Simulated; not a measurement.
CdS:
```yaml
crystal:
  lattice:
    - [0.00000, 2.94304, 2.94304]
    - [2.94304, 0.00000, 2.94304]
    - [2.94304, 2.94304, 0.00000]
  atoms:
    - { symbol: S, position: [0.75000, 0.75000, 0.75000] }
    - { symbol: Cd, position: [0.00000, 0.00000, 0.00000] }
```

Relaxed with HSE06. Special points in fractions of this cell's reciprocal vectors: Γ (0.000, 0.000, 0.000); X (0.500, 0.000, 0.500); U (0.625, 0.250, 0.625); K (0.375, 0.375, 0.750); L (0.500, 0.500, 0.500); W (0.500, 0.250, 0.750).

Q: List the band energies nearest the valence-band maximum at these points for HSE06 in a plane-wave PAW code.

A: In eV from the valence-band maximum; about four levels below and three above (degenerate sets whole), none deeper than 8.9 eV; … stands for higher levels left out; points with the same levels are listed once.

```tsv
k	below	above
Γ	-8.35 -8.35 0.00 0.00 0.00	2.10 …
X	-7.87 -4.08 -1.91 -1.91	4.50 5.44 10.38
U	-7.76 -4.02 -2.59 -1.56	5.25 6.58 9.57
L	-7.96 -4.51 -0.76 -0.76	4.06 8.14 8.14
W	-7.71 -3.97 -2.27 -2.27	6.41 6.64 8.37
```

Space group F-43m (zinc blende). Symmetry was held in the HSE06 relaxation. The hybrid was solved on a coarse mesh, the path and, where they were found, the r²SCAN edge points; its band edges are the extreme levels among these. Scalar-relativistic: spin–orbit coupling is off unless named, which matters more the heavier the elements.

Potentials: the later of the program's two PAW sets.
